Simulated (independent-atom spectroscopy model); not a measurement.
# MgV₂P₂O₁₀: microprobe k-ratios

Material: MgV₂P₂O₁₀, density 3.269 g/cm³ (from a DFT-relaxed cell). k-ratios are calculated against notional pure-element standards by Monte Carlo with 8000 tracks; absorption is included, secondary fluorescence is not, and H to Be give no line. Absorption of lines under 1 keV comes from tables that are poor there, so their k-ratios are uncertain by tens of per cent; lines near an edge of the matrix are ill-defined too.

Input settings:

```yaml
task: "epma"
elements: ["Mg", "V", "P", "O"]
counts: [1, 2, 2, 10]
density: 3.269   # g/cm^3
beam_energy: 10.0   # keV
take_off_angle: 40   # deg
```

Beam 10 keV at normal incidence, take-off angle 40°.

| line | mass share (%) | k-ratio | k / mass fraction | escaping fraction | mean depth (nm) |
| --- | --- | --- | --- | --- | --- |
| Mg Kα | 7.0 | 0.0551 | 0.79 | 0.72 | 280 |
| V Kα | 29.3 | 0.244 | 0.83 | 0.99 | 180 |
| P Kα | 17.8 | 0.159 | 0.89 | 0.90 | 260 |
| O Kα | 46.0 | 0.239 | 0.52 | 0.39 | 300 |

Run: 0.42 s of CPU time on 1 thread of Intel(R) Xeon(R) Processor @ 2.60GHz (shared host), peak memory 0.87 GiB. The time includes the standards where they had not yet been cached.
